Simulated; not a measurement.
Relaxed candidate structures of PbO₂:

A. R32, hexagonal axes (No. 155), hR9; a = b = 9.8243 Å, c = 9.5245 Å, α = β = 90.00°, γ = 120.00°; Pb 9e (0.784, 0.784, 0.500); O 9e (0.205, 0.205, 0.500); O 9d (0.000, 0.305, 0.000); non-magnetic

B. I4/mcm (No. 140), tI12; a = b = 5.0532 Å, c = 6.6196 Å, α = β = γ = 90.00°; Pb 4a (0.000, 0.000, 0.250); O 8h (0.102, 0.398, 0.000); non-magnetic

C. P6/mmm (No. 191), hP3; a = 3.7548 Å, b = 3.7548 Å, c = 3.2620 Å, α = 90.00°, β = 90.00°, γ = 120.00°; O 2c (0.333, 0.667, 0.000); Pb 1b (0.000, 0.000, 0.500); non-magnetic

D. Amm2 (No. 38), oS12; a = 3.339 Å, b = 5.950 Å, c = 12.451 Å, α = 90.00°, β = 90.00°, γ = 90.00°; O 2a (0.000, 0.000, 0.881); Pb 2b (0.500, 0.500, 0.984); O 2a (0.000, 0.000, 0.783); Pb 2a (0.000, 0.000, 0.160); O 4e (0.500, 0.233, 0.096); ferromagnetic

E. P-1 (No. 2), aP6; a = 3.759 Å, b = 4.225 Å, c = 6.876 Å, α = 73.81°, β = 76.05°, γ = 66.33°; Pb 2i (0.254, 0.210, 0.242); O 2i (0.586, 0.323, 0.479); O 2i (0.049, 0.105, 0.899); non-magnetic

### Question
Put the candidates in order of energy per atom, lowest first, for PBEsol (plane waves to 420 eV, PAW, scalar-relativistic).

### Answer
E (reference), B (+0.02 eV/atom), D (+0.06 eV/atom), A (+99 meV/atom), C (+0.59 eV/atom)

### Question
Which candidates are metallic at this level, and what gaps do the others have?

### Answer
No gap: B, C, D. A: 0.95 eV (no spin-orbit coupling); E: 0.68 eV (no spin-orbit coupling).

The lowest structure calculated, P4₂/mnm, tP6, rutile type, non-magnetic, is not among these; it lies 0.30 eV/atom below the lowest of them. 2 runs with a doubtful electronic state, a coarser numerical grid, an end not at rest or a source that can't be used are left out. 2 generated cells of layers, chains or molecules, poorly bound without dispersion, are left out. Each run could gain symmetry but not lose that of its start, so entries can be saddle points. All of these are generated cells (placed on structure types, drawn at random, substituted or restacked) that were not matched to a known phase here. Each structure is listed in the lowest spin state found for it. Static energies at zero pressure. Each cell has its own k-point mesh; energy differences are given only to the digits this allows. Spin states reached: non-magnetic, ferromagnetic; non-magnetic ones ran without spin or lost their moments; spin orders were not searched systematically. Spin-orbit coupling is missing; with elements this heavy it can move band edges by tenths of an eV or more. Gaps of cells over 8 atoms come from the SCF mesh and high-symmetry points alone.
